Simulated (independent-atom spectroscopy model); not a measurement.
**Microprobe k-ratios of Dy₃Mg₂VS₈**

Material: Dy₃Mg₂VS₈, density 4.22 g/cm³ (from a DFT-relaxed cell). Simulated microprobe data: single-scattering Monte Carlo (8000 tracks, Dirac elastic cross sections, Joy-Luo stopping), k-ratios against notional pure-element standards, absorption on the way out, no fluorescence or Coster-Kronig feeding. H to Be give no line.

Input settings:

```yaml
task: "epma"
elements: ["Dy", "Mg", "V", "S"]
counts: [3, 2, 1, 8]
density: 4.22   # g/cm^3
beam_energy: 15.0   # keV
take_off_angle: 52.5   # deg
```

Beam 15 keV at normal incidence, take-off angle 52.5°.

```tsv
line	mass share (%)	k-ratio	k / mass fraction	escaping fraction	mean depth (nm)
Dy Lα	57.8	0.488	0.84	0.97	290
Mg Kα	5.8	0.0564	0.98	0.72	430
V Kα	6.0	0.0607	1.01	0.94	340
S Kα	30.4	0.272	0.89	0.71	400
```

Run: 0.72 s of CPU time on 1 thread of Intel(R) Xeon(R) Processor @ 2.60GHz (shared host), peak memory 0.87 GiB. The time includes the standards where they had not yet been cached.
